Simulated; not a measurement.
An input:

Input:
```yaml
crystal:
  lattice:
    - [-2.188680921, 2.188680921, 6.8425828275]
    - [2.188680921, -2.188680921, 6.8425828275]
    - [2.188680921, 2.188680921, -6.8425828275]
  atoms:
    - { symbol: La, position: [0.5, 0.5, 0.0] }
    - { symbol: La, position: [0.25, 0.75, 0.5] }
    - { symbol: Si, position: [0.8352378439, 0.3352378439, 0.5] }
    - { symbol: Si, position: [0.0852378439, 0.0852378439, 0.0] }
    - { symbol: Si, position: [0.9147621561, 0.9147621561, 0.0] }
    - { symbol: Si, position: [0.6647621561, 0.1647621561, 0.5] }
kpoints:
  mp_grid: { grid: [13, 13, 13] }
hamiltonian:
  xc: r2scan
  pseudopotentials: { kind: paw }
scf:
  occupations: { method: gaussian, width: 0.05 }
relax:
  f_tol: 0.01
  max_steps: 60
  cell: { stress_tol: 0.008 }
output: { eigenvalues: true }
```

### Question
How many symmetry operations and irreducible k-points will the run report?

### Answer
16 operations, 196 of 2197 k-points.

### Question
With a cutoff of 500 eV, how many plane waves at Γ?

### Answer
3305.

It took roughly 7 core-minutes on shared server cores.

Space group I4_1/amd. The workflow started from a Materials Project entry (that database holds measured and hypothetical structures alike); the Crystallography Open Database files this formula in space group No. 141, but the cells were not matched. Its standing as an ambient phase is unchecked. The r²SCAN relaxation kept the symmetry of its start; its stability against distortions is not shown here. Spin–orbit coupling is left out wherever it is not named.

Potentials: the later of the program's two PAW sets.

The program is a plane-wave DFT code.
